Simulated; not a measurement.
In plane-wave PAW PBEsol, Ti in the hexagonal phase (P6/mmm; Ti on 1a, Ti on 2d) relaxes to a = 4.514 Å, c = 2.799 Å.

Electronic character: metallic (no gap).

This is a known high-pressure phase of the composition, computed here at zero pressure and temperature. The cell was relaxed with PBEsol under the symmetry of its start; whether a distortion lowers the energy is not shown. No spin polarisation was allowed. Axis ratios of metals converge slowly with the k-mesh, so a and c are less sure than the volume.

Potentials: the earlier of the program's two PAW sets. The files were generated under PBE; for other functionals the program regenerates the frozen cores, and for LDA and PBEsol the local potential too.
